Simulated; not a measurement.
Ta2N in space group P-31m (No. 162; Ta on 6k, N on 2d, N on 1a) at seven volumes, PBEsol (plane waves, PAW), shape and atoms relaxed at each. One row is withheld.

```tsv
V (Å³/atom)	P (GPa)
11.918	?
12.310	21.43
12.703	9.87
13.096	0.00
13.489	-8.43
13.882	-15.61
14.275	-21.73
```

Problem. Fit the shown pressures and predict the withheld one.

Solution. Third-order Birch–Murnaghan: P = (3/2)B₀(x^(7/2) − x^(5/2))[1 + (3/4)(B′ − 4)(x − 1)] with x = (V₀/V)^(2/3). Least squares on the six rows gives V₀ = 13.096 Å³/atom, B₀ = 303.3 GPa, B′ = 4.29. At V = 11.918, x = 1.0649 and P = 35.01 GPa. The run itself gave 34.95 GPa.

The workflow started from a Materials Project entry (that database holds measured and hypothetical structures alike); the Crystallography Open Database copy checked does not list it. Its standing as an ambient phase is unchecked. The PBEsol relaxation kept the symmetry of its start; its stability against distortions is not shown here. The run is not spin-polarised. Scalar-relativistic: spin–orbit coupling is off unless named, which matters more the heavier the elements.

Potentials: the earlier of the program's two PAW sets. The files were generated under PBE; for other functionals the program regenerates the frozen cores, and for LDA and PBEsol the local potential too.
